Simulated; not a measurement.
## How far is this InAs₃ from the hull?

Computed with an electronic-structure code, DFT PBE, scalar-relativistic, plane waves, PAW. Settings: cutoff 420 eV, Γ-centred meshes spaced at most about 0.3 Å⁻¹, and about 0.25 Å⁻¹ or finer for metals (2π included), Gaussian smearing. No spin polarisation.

The zero of energy is the elements' standard structures at the same level; no fitted shifts are applied.

These are static total energies at zero pressure. The reference form of As is held partly by dispersion forces, which this level lacks.

The competitors are the elements and 2 reference phases of this chemical system (from databases or known types: In3As, InAs), relaxed at the same level; other known phases may be missing.

The candidate was reached from: Tm3Mg type (P4/mmm).

```
In As
1.0
     3.68819    0.00000    0.00000
     0.00000    3.68819    0.00000
     0.00000    0.00000    6.61475
In As
1 3
Direct
  0.00000 0.00000 0.00000
  0.50000 0.50000 0.69342
  0.00000 0.00000 0.50000
  0.50000 0.50000 0.30658
```

The lowest competing mixture at this composition:

```csv
phase,space group,source,share of atoms,ΔE_f (eV/atom)
As,-,element,0.5000,-0.0005
InAs,F-43m (No. 216),Materials Project,0.5000,-0.244
```

The lowest database cell of As (-0.0005) lies slightly below the reference, hence the non-zero entry.

Task: What are the hull's energy here, the candidate's formation energy and its margin?

Result: The hull lies at -0.122 eV/atom, the weighted sum of the last column. The candidate has 0.271 eV/atom, which is 0.39 eV/atom above it. The candidate matches no cell in the subsets of the Crystallography Open Database and the Materials Project at hand. A phase this far over the hull is unlikely to be made. It holds As–As pairs (shortest 2.56 Å).
